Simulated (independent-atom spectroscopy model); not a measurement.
**Microprobe k-ratios of Sb₂O₃**

Material: Sb₂O₃, density 5.833 g/cm³ (from a DFT-relaxed cell). Simulated microprobe data: single-scattering Monte Carlo (8000 tracks, Dirac elastic cross sections, Joy-Luo stopping), k-ratios against notional pure-element standards, absorption on the way out, no fluorescence or Coster-Kronig feeding. H to Be give no line. Absorption of lines under 1 keV comes from tables that are poor there, so their k-ratios are uncertain by tens of per cent; lines near an edge of the matrix are ill-defined too.

Beam 20 keV at normal incidence, take-off angle 40°.

```tsv
line	mass share (%)	k-ratio	k / mass fraction	escaping fraction	mean depth (nm)
Sb Lα	83.5	0.794	0.95	0.87	450
O Kα	16.5	0.135	0.82	0.34	520
```

Run: 0.79 s of CPU time on 1 thread of Intel(R) Xeon(R) Processor @ 2.60GHz (shared host), peak memory 0.87 GiB. The time includes the standards where they had not yet been cached.
